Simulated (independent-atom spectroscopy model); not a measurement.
Calculated for a thin film: kinematic factor at the mean atomic weight, Rutherford cross section in the laboratory frame with L'Ecuyer screening, area = atoms × cross section. Energy loss, isotope splitting and nuclear resonances are left out, resolution is ideal, and atoms about as light as the ion give no peak. Conditions: 0.1 MeV ¹H ions, scattering angle 150°.

Question: Which composition gives this spectrum?

```
energy (keV)  relative intensity
        93.5               100.0
        94.8                46.9
```

In this model the signal per atom, relative to the largest, is 0.711 for the peak at 93.5, 1.00 for the peak at 94.8.

A. Ga₅Fe₆
B. Ga₃Fe
C. GaFe₃
D. Ga₄Fe₃

Answer: C. Assignments: 93.5 Fe, 94.8 Ga. Intensity over signal per atom gives Fe 100.0/0.711 ≈ 140, Ga 46.9/1.00 ≈ 47, in the ratio 3 : 1.
